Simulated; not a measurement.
**MoS2 under strain — Mo-97 nuclear quadrupole resonance**

Cell: a structure deposited in the COD, relaxed with PBE at fixed cell and then changed (z stretched by 2 %, ions relaxed).

```cif
data_structure
_symmetry_space_group_name_H-M 'P 1'
_symmetry_Int_Tables_number 1
_cell_length_a 3.1400
_cell_length_b 3.1400
_cell_length_c 12.7806
_cell_angle_alpha 90.000
_cell_angle_beta 90.000
_cell_angle_gamma 120.000
_cell_volume 109.13
loop_
_atom_site_label
_atom_site_type_symbol
_atom_site_fract_x
_atom_site_fract_y
_atom_site_fract_z
_atom_site_occupancy
Mo1 Mo 0.33333 0.66667 0.25000 1
Mo2 Mo 0.66667 0.33333 0.75000 1
S3 S 0.33333 0.66667 0.62681 1
S4 S 0.66667 0.33333 0.12681 1
S5 S 0.33333 0.66667 0.87319 1
S6 S 0.66667 0.33333 0.37319 1
```

Sites (sets of like atoms) are named by element and the number of their first atom in this list.

Level of theory: DFT, PBE, plane waves and PAW, scalar-relativistic, collinear spin, 420 eV cutoff, Γ-centred 16×16×4 k-points, Fermi–Dirac smearing 0.02 eV. Start moments as typed (μB): 2 on each Mo, none on the rest.

Mo-97: I = 5/2, Q = 255.0 mb (year-2017 value). Static lattice, zero field.

Question: The simulated lines lie at 6.56, 13.1 MHz. What are |C_Q|, η and |V_zz| at Mo?

Answer: For I = 5/2 and η = 0 the lines are 3|C_Q|/20 and twice that; η pulls their ratio below 2. Here |C_Q| = 43.7 MHz, η = 0.00 and |V_zz| = 7.09 × 10²¹ V/m². The calculation gives V_zz negative; the lines don't show the sign. The site has 6 S at 2.40 Å.

An axis of threefold or higher order runs through Mo, so V_zz lies along it and η is zero.

Without spin–orbit coupling (the program notes it for Mo) the gradients can shift by some per cent, and by up to a factor of two, as the program warns. The start moments die out, and the run ends without spin.

The relaxation (4 steps) took 39 s of wall time (39 s of CPU time) and 0.91 GiB at its peak, on 1 thread of AMD EPYC 9R45 (Zen 5) (x86_64; 16 cores open to the job, memory cap 3.0 GiB, no GPU), a shared host with a load of 0.2 a core.
